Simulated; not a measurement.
Property card for two-dimensional Ta2NS2

Ta$_{2}$NS$_{2}$:
```
CELL_PARAMETERS angstrom
      3.31403     0.00000     0.00000
     -1.65701     2.87003     0.00000
      0.00000     0.00000    37.00000
ATOMIC_POSITIONS crystal
  S  0.33333 0.66667 0.42641
  Ta 0.66667 0.33333 0.46928
  N  0.00000 0.00000 0.50000
  Ta 0.33333 0.66667 0.53072
  S  0.66667 0.33333 0.57359
```
The layer is periodic in x and y and isolated along z.

Method: PBE in a plane-wave PAW code. Lattice and atoms are relaxed at this level; other levels are named.

**Structure**

* **In-plane lattice**: a = 3.314 Å
* **Distance between the outermost nuclei**: 5.45 Å

**Electronic structure**

- Electronic character: metallic
- Work function: 5.10 eV
- Gap with spin–orbit coupling: none

**Phonons**

- Highest zone-centre frequency = 536 cm⁻¹
- Dynamical stability at Γ = no clearly imaginary mode

Space group P-3m1 (M2XT2 MXene (fcc sites)-type). The layer was typed in or built on a layer type; whether it exists free-standing was not checked. The cell was relaxed with PBE under the symmetry of its start. The workflow began spin-polarised and lost its moments. As this level gives no gap, phonon frequencies hold no LO–TO term and depend on the k-mesh and smearing (Fermi–Dirac, 0.1 eV here). Scalar-relativistic: spin–orbit coupling is off unless named, which matters more the heavier the elements.

Potentials: the later of the program's two PAW sets.
